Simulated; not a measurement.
ZnW, settings compared

The command:

```bash
dft run input.yaml --threads 1 --pin off --max-ram 2560MiB --backend cpu --events-out ev --progress --plain --runs-dir out
```

The input file (plane waves):

```yaml
crystal:
  lattice:
    - [0.0, 2.30115377, 2.30115377]
    - [2.30115377, 0.0, 2.30115377]
    - [2.30115377, 2.30115377, 0.0]
  atoms:
    - { symbol: Zn, position: [0.0, 0.0, 0.0] }
    - { symbol: W, position: [0.5, 0.5, 0.5] }
  symmetry: { tolerance: 0.0003 }
kpoints:
  mp_grid: { grid: [7, 7, 7], shift: [0, 0, 0] }
magnetization:
  spin_polarized: false
scf:
  occupations: { method: cold, width: 0.1146 }
hamiltonian:
  pseudopotentials: { kind: paw }
  xc: r2scan
basis:
  ecutwfc: 500
output:
  forces: true
  stress: true
  eigenvalues: true
relax:
  max_steps: 40
  cell: {}
```

Origin of the cell: a known structure type with other elements, at an estimated volume, so it need not be a known compound.

Output of this run (shortened):

```
Pseudopotentials: kind: paw
Pseudopotential: Zn, paw, valence charge 12, recommended cutoff 500 eV (meta_gga), Zn.paw
Pseudopotential: W, paw, valence charge 14, recommended cutoff 500 eV (meta_gga), W.paw
Functional definition: r2SCAN
  exchange = r2scan_x(k0 = k0, k1 = k1, a1 = a1)
  correlation = r2scan_c
Crystal: 2 atoms, lattice volume = 24.371 Å³
Basis set: ecut = 500 eV, 609 PW (Γ), exchange–correlation on 96×96×96 points (64 copies of the dense FFT grid, shifted against one another)
Bands: 17, of which v1, the nominal top of the filled ones, is band 13 counted from 1 (12 counted from 0)
Symmetry: 48 space group operations
Space group: Fm-3m (ITA 225), of the structure as read, at distance tolerance 8.7e-4 Å
[… 7 lines left out …]
Initial density: superposition of atomic densities (neutral atoms: chi_scale 0, normalization atom), corrected by the library's trained network
Functional: x = r2scan, c = r2scan; τ floored in thin density (d = 2e-4 eV/Å³)
SCF iter   1: F=—  HF=-13718.972211 eV  Δρ=2.55e-2  dr2=1.37e-1  dr2_τ=6.10e-2
SCF iter   2: F=—  HF=-13719.006101 eV  S|Δr|=    0.00e0  Δρ=9.19e-3  dr2=1.14e-2  dr2_τ=1.97e-3  defer=2
SCF iter   3: F=—  HF=-13719.000385 eV  S|Δr|=    0.00e0  Δρ=4.79e-3  dr2=2.69e-3  dr2_τ=4.95e-4  defer=2
SCF iter   4: F=—  HF=-13719.001285 eV  S|Δr|=    0.00e0  Δρ=1.69e-3  dr2=2.64e-4  dr2_τ=5.14e-5  defer=2
SCF iter   5: F=—  HF=-13719.001544 eV  S|Δr|=    0.00e0  Δρ=6.87e-4  dr2=4.63e-5  dr2_τ=5.36e-6  defer=2
SCF iter   6: F=—  HF=-13719.001575 eV  S|Δr|=    0.00e0  Δρ=6.71e-5  dr2=5.15e-7  dr2_τ=3.29e-8  defer=2
SCF iter   7: F=-13719.001576 eV  HF=-13719.001576 eV  S|Δr|=    0.00e0  Δρ=2.26e-5  dr2=6.98e-8  dr2_τ=1.18e-9
relax step   1: F+E_penalty+E_count = -13719.001576 eV  Δ(F+E_penalty+E_count) = +0.000e0 eV  max|allowed force component| = 0.0 eV/Å  Δτ_max = 0.0000 Å  P = +87.057 GPa  Ω = 24.371 Å³  (7 SC […]
relax step   2: F+E_penalty+E_count = -13720.274399 eV  Δ(F+E_penalty+E_count) = -1.273e0 eV  max|allowed force component| = 0.0 eV/Å  Δτ_max = 0.0000 Å  P = +28.765 GPa  Ω = 28.111 Å³  energ […]
relax step   3: F+E_penalty+E_count = -13720.528854 eV  Δ(F+E_penalty+E_count) = -2.545e-1 eV  max|allowed force component| = 0.0 eV/Å  Δτ_max = 0.0000 Å  P = +8.267 GPa  Ω = 30.409 Å³  energ […]
relax step   4: F+E_penalty+E_count = -13720.559070 eV  Δ(F+E_penalty+E_count) = -3.022e-2 eV  max|allowed force component| = 0.0 eV/Å  Δτ_max = 0.0000 Å  P = +1.433 GPa  Ω = 31.445 Å³  energ […]
relax step   5: F+E_penalty+E_count = -13720.560046 eV  Δ(F+E_penalty+E_count) = -9.756e-4 eV  max|allowed force component| = 0.0 eV/Å  Δτ_max = 0.0000 Å  P = -0.001 GPa  Ω = 31.689 Å³  energ […]
relax step   6: F+E_penalty+E_count = -13720.567051 eV  Δ(F+E_penalty+E_count) = -7.006e-3 eV  max|allowed force component| = 0.0 eV/Å  Δτ_max = 0.0000 Å  P = +0.104 GPa  Ω = 31.689 Å³  stress off target by 1.04e-1 GPa […]
relax step   7: F+E_penalty+E_count = -13720.567049 eV  Δ(F+E_penalty+E_count) = +2.813e-6 eV  max|allowed force component| = 0.0 eV/Å  Δτ_max = 0.0000 Å  P = +0.002 GPa  Ω = 31.707 Å³  energ […]
relax step   8: F+E_penalty+E_count = -13720.567049 eV  Δ(F+E_penalty+E_count) = -7.291e-9 eV  max|allowed force component| = 0.0 eV/Å  Δτ_max = 0.0000 Å  P = +0.001 GPa  Ω = 31.707 Å³  stress off target by 1.39e-3 GPa […]
SCF 8 converged in 5 iterations: F = -13720.567049 eV  dr2 = 1.84e-11
basis re-selected at this cell: Δ(F+E_penalty+E_count) = -7.291e-9 eV, ΔP = -0.000 GPa vs the last step (what re-selecting the basis moved, of the pressure what is left beyond the Pulay corre […]
SCF converged after 5 iterations
Stability not checked: this state was not tested for a lower state beside it, because cold or Methfessel-Paxton smearing, or corrected tetrahedra, fill the levels in a way that the test cannot read (fill_not_monotonic; […]
Free energy (F): -13720.567049 eV
Harris-Foulkes:  -13720.567049 eV  (|F-HF|=3.64e-12)
Internal energy: -13720.564826 eV  (E = F + TS)
E sigma→0 (E₀):  -13720.566308 eV
Entropy (-TS):   -0.002223 eV (-1.112 meV/atom)
Fermi energy:    16.041918 eV
--- Per-component energies (eV) ---
  E_band       = -76.907463
  E_kinetic    = 580.172781
  E_local      = -2247.612291  (includes V_loc(G=0)·N_el)
  E_nonlocal   = 611.381235
  E_hartree    = 902.125947
  E_xc         = -373.920164
  E_vxc        = -315.344772  (∫ρ·V_xc dr)
  E_paw        = -10433.392631  (= ΣΔE_a)
  E_vpaw       = -526.723525  (= ΣTr[D̂ρ^β])
  E_aug_tail   = -0.000125  (compensation charges beyond the density's cutoff)
  E_vtau       = 16.967408  (kinetic-family band-sum trace: ∫τ·v_τ [+ j·A + Jᵃ·Aᵃ] dr)
  E_ewald      = -2758.549009
  E_core_change = -0.770568  (= ΣΔE_core)
  E_smearing   = -0.002223  (= −TS)
  Σ components = -13720.567049   (vs F -13720.567049, Δ=0.00e0)
--- Forces (eV/Å), atoms counted from 1 ---
  atom   1  Zn    -0.000000     0.000000    -0.000000
  atom   2  W      0.000000    -0.000000    -0.000000
  max |Σ_I F_I| component: 0.0 eV/Å
--- Stress (GPa, compression-positive) ---
        0.001387      -0.000000      -0.000000
       -0.000000       0.001387      -0.000000
       -0.000000      -0.000000       0.001387
  P = ⅓ Tr σ = 0.0014 GPa (0.014 kbar)
--- Relaxed structure (6 steps of the walk, 6 accepted, 2 SCFs on fresh bases) ---
  F+E_penalty+E_count = -13720.567049 eV   max|allowed force component| = 0.0 eV/Å   (the final SCF, on the basis selected at the relaxed cell)
  cell:  # Å, volume = 31.7072 Å³
    - [0.0, 2.512133, 2.512133]
    - [2.512133, 0.0, 2.512133]
    - [2.512133, 2.512133, 0.0]
  atoms:
    - { symbol: Zn, position: [0.0, 0.0, 0.0] }
    - { symbol: W, position: [0.5, 0.5, 0.5] }
```

The same input was run again with these changes:

1. `crystal.symmetry` { tolerance: 0.0003 } → { detect: false }
2. `basis.ecutrho_ratio` default → 12
3. `hamiltonian.hubbard` default → { sites: [{ species: W, l: d, u_eff: 3.0 }], double_counting: fll }
4. `scf.occupations` { method: cold, width: 0.1146 } → default; `scf.max_iter` default → 80

| run | end | SCF iterations | volume (Å³/atom) | max force component (eV/Å) | gap on mesh (eV) | moment (μB) | ΔE(σ→0) (meV/atom) |
| --- | --- | --- | --- | --- | --- | --- | --- |
| base | converged | 49 | 15.85 | 0.000 | none | – | 0 |
| 1 | cut by time | 214 | – | – | – | – | – |
| 2 | converged | 49 | 15.85 | 0.000 | none | – | -0.08 |
| 3 | converged | 62 | 16.24 | 0.000 | none | – | – |
| 4 | input refused | 0 | – | – | – | – | – |

Energies are compared only where functional, datasets, charge and starting cell are the same.

Caveats of the base run: no moments, though an odd count or open d shells may carry them; no spin-orbit coupling, though heavy elements are present; the k mesh is coarse if the cell is a metal; the relaxation held the start's symmetry, so the end may be a saddle point.

The base run ran for 16 s on 1 thread of Arm Neoverse V1, with other jobs on the host, peak memory 0.38 GiB, from the program's own first density.
